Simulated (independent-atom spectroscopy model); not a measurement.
## Ion backscattering of La₃AlNiS₇

Material: La₃AlNiS₇, density 4.491 g/cm³ (from a DFT-relaxed cell). Simulated ion backscattering from a thin film (Rutherford cross sections with L'Ecuyer screening, mean atomic weights, no energy loss or resonances); ideal resolution, and atoms about as light as the ion give no peak.

Conditions: 3 MeV ⁷Li ions, scattering angle 170°.

```
energy (keV)  assignment  relative intensity  kinematic factor  cross section (b/sr)
        1043          Al                 1.5            0.3476                 0.193
        1241           S                16.9            0.4135                 0.305
        1862          Ni                 7.9            0.6208                 0.998
        2455          La               100.0            0.8182                  4.21
```
